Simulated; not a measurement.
Here is the system:

KTbS$_{2}$:
```
KTbS2
1.0
    2.03110     1.17266     7.31023
   -2.03110     1.17266     7.31023
    0.00000    -2.34531     7.31023
K Tb S
1 1 2
Direct
  0.00000   0.00000   0.00000
  0.50000   0.50000   0.50000
  0.23434   0.23434   0.23434
  0.76566   0.76566   0.76566
```
Starting moments (μB, in the order of the atoms K Tb S S): 0.0 5.9 0.0 0.0.

This is the r²SCAN-relaxed structure. x, y and z are the axes in which the lattice vectors are written.

Problem. All from plane-wave PAW r²SCAN, unless another level is named. Predict the band gap.

Solution. 1.29 eV (smallest direct gap 1.30 eV).

Problem. And the weight of the conduction-edge state by species (Voronoi cells)?

Solution. Tb 98 %.

Problem. And the conduction-band minimum?

Solution. at L (3 equivalent valleys).

Problem. Predict the weight of the valence-edge state by species (Voronoi cells).

Solution. Tb 100 %.

Problem. And the valence-band maximum?

Solution. off the standard path, near k = (-0.042, 0.292, -0.375) and its symmetry equivalents. The band is almost flat along z there, so the position along z is not sharply fixed.

Space group R-3m. The workflow started from an entry of the Crystallography Open Database (COD, 295 K). Its standing as an ambient phase is unchecked. Symmetry was held in the r²SCAN relaxation; its stability against distortions is not shown here. Spin order of the final state: ferromagnetic, the only order run, not a proven ground state. The cell computed holds one magnetic atom, so no antiferromagnetic order was within reach. The 4f shell is in the valence, and the state reached may lie above the lowest one. Other orbital occupations within this spin state were not tried. No Hubbard U is applied. Scalar-relativistic: spin–orbit coupling is off unless named, which matters more the heavier the elements.

Potentials: the later of the program's two PAW sets.
